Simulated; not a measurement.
GaP (wurtzite, P6_3mc) is relaxed with PBE (plane waves, PAW). What lattice parameters of the conventional cell result?

a = 3.882 Å, c = 6.395 Å.

Give the free coordinates with the occupied sites.

In one choice of origin and axes:

```csv
atom,site,symmetry,x,y,z
Ga,2b,3m.,0.3333,0.6667,0.0000
P,2b,3m.,0.3333,0.6667,0.3740
```

Is it a metal or does it have a gap at this level?

A gap of 1.29 eV, direct.

The first step of the workflow began from a Materials Project structure, measured or hypothetical; the Crystallography Open Database copy checked does not list it. It is not the phase usual at ambient conditions (space group No. 216). Symmetry was held in the PBE relaxation; whether a distortion lowers the energy is not shown. Scalar-relativistic: spin–orbit coupling is off unless named, which matters more the heavier the elements.

Potentials: the later of the program's two PAW sets.
